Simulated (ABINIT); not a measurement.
ABINIT input for RbSrCl3, PBE with JTH PAW datasets:

```
pp_dirpath "./pseudo"
pseudos "Rb.GGA_PBE-JTH.xml, Sr.GGA_PBE-JTH.xml, Cl.GGA_PBE-JTH.xml"

acell 3*1.0 angstrom
rprim
    5.696300000000     0.000000000000     0.000000000000
    0.000000000000     5.696300000000     0.000000000000
    0.000000000000     0.000000000000     5.696300000000
ntypat 3
znucl 37 38 17
natom 5
typat 1 2 3 3 3
xred
    0.500000000000     0.500000000000     0.500000000000
    0.000000000000     0.000000000000     0.000000000000
    0.500000000000     0.000000000000     0.000000000000
    0.000000000000     0.500000000000     0.000000000000
    0.000000000000     0.000000000000     0.500000000000
tolsym 1e-5
chksymtnons 0
chkprim 0

ecut 25
pawecutdg 50
pawovlp 20
ngkpt 4 4 4
nshiftk 1
shiftk 0 0 0
nband 23
occopt 7
tsmear 0.001
diemac 8
tolvrs 1e-10
nstep 90

nucefg 2
quadmom 0.276 0.305 0.0817
nucfc 1
prtwf 0
prtden 0
prteig 0
prtebands 0
prtgsr 0
```

The cell comes from the Materials Project (a computed structure). It is RbSrCl3 in Pm-3m; whether this form has been observed was not checked. Stability against distortions was not tested.

Each row changes or adds one setting. The quadmom values are sizes without sign and don't touch the SCF cycle. The limit is 90 steps. Cost ratios are rough, from a shared machine.  

| setting typed | SCF steps | k-points | converged | rough cost ratio |
|---|---|---|---|---|
| as in the input | 13 | 10 | yes | about 1 |
| diemac = 1000 | 14 | 10 | yes | about 1 |
| diemac = 4 | 13 | 10 | yes | about 1 |
| iscf = 12 | 28 | 10 | yes | 2 |
| iscf = 13 | 14 | 10 | yes | about 1 |
| iscf = 2 | 36 | 10 | yes | 2 |
| iscf = 3 | 23 | 10 | yes | about 1 |
| kptopt = 3 | 13 | 64 | yes | 7 |
| nline = 2 | 19 | 10 | yes | about 1 |
| nline = 8 | 13 | 10 | yes | about 1 |
| npulayit = 3 | 14 | 10 | yes | about 1 |

Fewest SCF steps among converged rows: 13 (as in the input, diemac = 4, kptopt = 3, nline = 8); most steps: 36 (iscf = 2). Steps of different solvers differ in work.
